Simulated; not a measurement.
The relaxed structure here is a generated cell of CdTe: the first start was made by placing the elements on the sites of a structure type, and the end was not matched to a known phase here, so it may be hypothetical. Known forms of CdTe include space group No. 216.

A relaxed structure of CdTe. Level of theory: r2SCAN (plane waves to 500 eV, PAW, scalar-relativistic).

```xyz
2
Lattice="3.7683 0.0000 0.0000 0.0000 3.7683 0.0000 0.0000 0.0000 3.7683" Properties=species:S:1:pos:R:3 pbc="T T T"
Cd     0.0000     0.0000     0.0000
Te     1.8842     1.8842     1.8842
```

Determine the symmetry and give the standard cell with its independent sites.

Space group Pm-3m (No. 221); a = 3.768 Å, b = 3.768 Å, c = 3.768 Å, α = 90.00°, β = 90.00°, γ = 90.00°

```json
[
 {"atom": "Cd", "site": "1a", "symmetry": "m-3m", "x": "0.0000", "y": "0.0000", "z": "0.0000"},
 {"atom": "Te", "site": "1b", "symmetry": "m-3m", "x": "0.5000", "y": "0.5000", "z": "0.5000"}
]
```

This is the CsCl type.

Give the shortest distances between elements (the closest pairs, up to four, under 3.6 Å).

Cd–Te 3.26 Å.

| Quantity | Result |
|---|---|
| Volume per atom | 26.76 Å³ |
| Band gap | zero (metallic) |
| Density of states at the Fermi level | about 0.92 states/eV/atom (0.05 eV Fermi–Dirac broadening, 12×12×12 k-mesh) |

No spin polarisation in the result.

The run could not lose the symmetry of its start, so the end can be a saddle point.

All atoms sit on sites fixed by symmetry, so only the cell could relax.
